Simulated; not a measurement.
KNbO$_{3}$ (cubic perovskite)

```xyz
5
Lattice="4.0266 0.0000 0.0000 0.0000 4.0266 0.0000 0.0000 0.0000 4.0266" Properties=species:S:1:pos:R:3 pbc="T T T"
K      0.0000     0.0000     0.0000
Nb     2.0133     2.0133     2.0133
O      0.0000     2.0133     2.0133
O      2.0133     2.0133     0.0000
O      2.0133     0.0000     2.0133
```

E(V) scan at fixed shape, V₀ the volume above. Symmetry pins the atoms to their sites.

The numbers are results of PBE (plane waves to 420 eV, PAW, scalar-relativistic), not measurements. k mesh 8×8×8 (Γ-centred), Fermi-Dirac smearing 0.05 eV. Energies are smeared free energies. KNbO3 is run without spin polarisation. KNbO3 was relaxed with its symmetry unable to fall. The PAW data are the program's earlier set. This is a high-temperature form of KNbO3. The zero of ΔE is the relaxed starting cell.

Problem. Give the computed ΔE (meV/atom) at V/V₀ = 0.940, 0.950, 0.970, 0.980, 0.990, 1.020, 1.050, 1.060.

Solution. 
```json
[
 {"V/V₀": "0.940", "ΔE (meV/atom)": "28.8"},
 {"V/V₀": "0.950", "ΔE (meV/atom)": "19.7"},
 {"V/V₀": "0.970", "ΔE (meV/atom)": "6.8"},
 {"V/V₀": "0.980", "ΔE (meV/atom)": "3.0"},
 {"V/V₀": "0.990", "ΔE (meV/atom)": "0.7"},
 {"V/V₀": "1.020", "ΔE (meV/atom)": "2.7"},
 {"V/V₀": "1.050", "ΔE (meV/atom)": "16.4"},
 {"V/V₀": "1.060", "ΔE (meV/atom)": "23.1"}
]
```

(Under strain, the slope of the energy per volume gives the stress and its curvature an elastic modulus.)
